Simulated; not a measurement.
# ¹⁴N nuclear quadrupole resonance in In3NO3

Cell: a Materials Project structure (computed, not necessarily an observed phase), atoms as given.

Space group Ima2 (No. 46); a = 6.5633, b = 9.2562, c = 6.5970 Å.

| site | Wyckoff | site symmetry | x | y | z |
| --- | --- | --- | --- | --- | --- |
| In1 | 4a | ..2 | 0.0000 | 0.0000 | 0.9913 |
| In2 | 4b | m.. | 0.2500 | 0.6160 | 0.0120 |
| In5 | 4b | m.. | 0.2500 | 0.2471 | 0.7489 |
| N | 4b | m.. | 0.2500 | 0.4861 | 0.2736 |
| O9 | 4b | m.. | 0.7500 | 0.9883 | 0.2340 |
| O10 | 8c | 1 | 0.0122 | 0.2543 | 0.5009 |

One atom of each set is listed; the run and its k-mesh use a cell of 14 atoms with edges of 6.56, 6.56, 6.56 Å.

The numbers come from a DFT calculation (r2SCAN, plane waves and PAW, scalar-relativistic, 500 eV cutoff, Γ-centred 7×7×7 k-points, Fermi–Dirac smearing 0.05 eV).

¹⁴N: I = 1, Q = 20.44 mb (year-2017 value). Static lattice, zero field.

Problem. The simulated lines lie at 0.403, 1.13, 1.53 MHz. What are |C_Q|, η and |V_zz| at N?

Solution. For I = 1 the lines are ν± = (3/4)|C_Q|(1 ± η/3) and ν₀ = |C_Q|η/2. Here |C_Q| = 1.77 MHz, η = 0.45 and |V_zz| = 3.58 × 10²¹ V/m². The calculation gives V_zz positive; the lines don't show the sign. The site has 4 In at 2.10–2.18 Å.

At this cell the r2SCAN pressure is -6 GPa, so with r2SCAN the cell would shrink if it were relaxed. The entry's cell may itself be off. The largest force is 0.3 eV/Å, so the atoms aren't at the calculated equilibrium and relaxing them would move these values. The run finds no gap above 0.1 eV (a metal, or nearly one), so the gradients can move by 10 % or more with the k-mesh. Without spin–orbit coupling (the program notes it for In) the gradients can shift by some per cent, and by up to a factor of two, as the program warns. Semilocal functionals make gaps too small and can close them, so the real compound need not be a metal.

The run took 4.4 min of wall time (4.4 min of CPU time) and 1.3 GiB at its peak, on 1 thread of Arm Neoverse V1 (aarch64; 8 cores open to the job, memory cap 2.5 GiB, no GPU), a shared host with a load of 0.3 a core.
